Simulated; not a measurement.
TaNO:
```
TaNO
1.0
    4.97142     0.00000     0.00000
    0.00000     5.03484     0.00000
   -0.86818     0.00000     5.11293
Ta N O
4 4 4
Direct
  0.29302   0.45473   0.71610
  0.70698   0.54527   0.28390
  0.70698   0.95473   0.78390
  0.29302   0.04527   0.21610
  0.44435   0.74401   0.97887
  0.55565   0.25599   0.02113
  0.55565   0.24401   0.52113
  0.44435   0.75599   0.47887
  0.06217   0.32583   0.34691
  0.93783   0.67417   0.65309
  0.93783   0.82583   0.15309
  0.06217   0.17417   0.84691
```

Relaxed with r²SCAN. Special points in fractions of this cell's reciprocal vectors: Γ (0.000, 0.000, 0.000); Z (0.000, 0.500, 0.000); D (0.000, 0.500, 0.500); B (0.000, 0.000, 0.500); A (-0.500, 0.000, 0.500); E (-0.500, 0.500, 0.500); C2 (-0.500, 0.500, 0.000); Y2 (-0.500, 0.000, 0.000).

Problem. List the band energies nearest the valence-band maximum at these points for DFT-r²SCAN with spin–orbit coupling with PAW potentials.

Solution. In eV from the valence-band maximum; about four levels below and three above (degenerate sets whole), none deeper than 8.9 eV; points with the same levels are listed once.

```tsv
k	below	above
Γ	-0.29 -0.29 0.00 0.00	2.57 2.57 3.19 3.19
Z	-0.05 -0.05 -0.05 -0.05	3.11 3.11 3.11 3.11
D	-0.66 -0.66 -0.60 -0.60	3.20 3.20 3.24 3.24
B	-0.07 -0.07 -0.07 -0.07	3.15 3.15 3.15 3.15
A	-0.35 -0.35 -0.35 -0.35	2.84 2.84 2.84 2.84
E	-0.95 -0.95 -0.90 -0.90	2.99 2.99 2.99 2.99
C2	-0.17 -0.17 -0.17 -0.17	3.15 3.15 3.15 3.15
Y2	-0.45 -0.45 -0.23 -0.23	2.34 2.34 3.10 3.10
```

Space group P2_1/c. The first step of the workflow began from a Materials Project structure, measured or hypothetical; the Crystallography Open Database files this formula in space group No. 14, but the cells were not matched. Its standing as an ambient phase is unchecked. The cell was relaxed with r²SCAN under the symmetry of its start; its stability against distortions is not shown here. The run is not spin-polarised.

Potentials: the later of the program's two PAW sets.
